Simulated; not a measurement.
MoIr:
Space group Pmma (No. 51); a = 4.3886 Å, b = 2.7308 Å, c = 4.7698 Å, α = β = γ = 90.00°

| atom | site | symmetry | x | y | z |
|---|---|---|---|---|---|
| Mo | 2e | mm2 | 0.7500 | 0.0000 | 0.1704 |
| Ir | 2f | mm2 | 0.2500 | 0.5000 | 0.3255 |

Relaxed with LDA.

Question: Decompose the optical modes at the zone centre into irreducible representations, and say which are infrared and Raman allowed.

Answer: Point group mmm: Γ_opt = 2Ag + B1u + 2B2g + B2u + 2B3g + B3u. Infrared: B1u, B2u, B3u. Raman: Ag, B2g, B3g.

Question: Assign frequencies (DFPT, LDA (plane waves, PAW)).

Answer: B2g 112, B3g 117, B3g 155, Ag 162, B2u 182, B3u 191, B2g 197, B1u 214, Ag 230 cm⁻¹.

Subscripts of B labels follow the axes of the standard setting.

The first step of the workflow began from a Materials Project structure, measured or hypothetical; the Crystallography Open Database files this formula in space group No. 51, but the cells were not matched. Whether it is the stable phase at ambient conditions was not checked. The cell was relaxed with LDA under the symmetry of its start; of distortions, only those at the zone centre were tested. The run is not spin-polarised. As this level gives no gap, phonon frequencies hold no LO–TO term and depend on the k-mesh and smearing (Fermi–Dirac, 0.1 eV here). Axis ratios of metals converge slowly with the k-mesh, so a and c are less sure than the volume. Scalar-relativistic: spin–orbit coupling is off unless named, which matters more the heavier the elements.

Potentials: the later of the program's two PAW sets.
